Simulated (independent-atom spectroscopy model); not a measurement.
# Ion backscattering of K₃BiTe₃

Material: K₃BiTe₃, density 4.155 g/cm³ (from a DFT-relaxed cell). Simulated ion backscattering from a thin film (Rutherford cross sections with L'Ecuyer screening, mean atomic weights, no energy loss or resonances); ideal resolution, and atoms about as light as the ion give no peak.

Input settings:

```yaml
task: "rbs"
elements: ["K", "Bi", "Te"]
counts: [3, 1, 3]
density: 4.155   # g/cm^3
ion: "He"
ion_energy: 2.0   # MeV
scattering_angle: 170   # deg
```

Conditions: 2 MeV ⁴He ions, scattering angle 170°.

```
energy (keV)  assignment  relative intensity  kinematic factor  cross section (b/sr)
        1330           K                13.2            0.6651                 0.464
        1766          Te               100.0            0.8829                  3.52
        1854          Bi                84.3            0.9268                  8.89
```
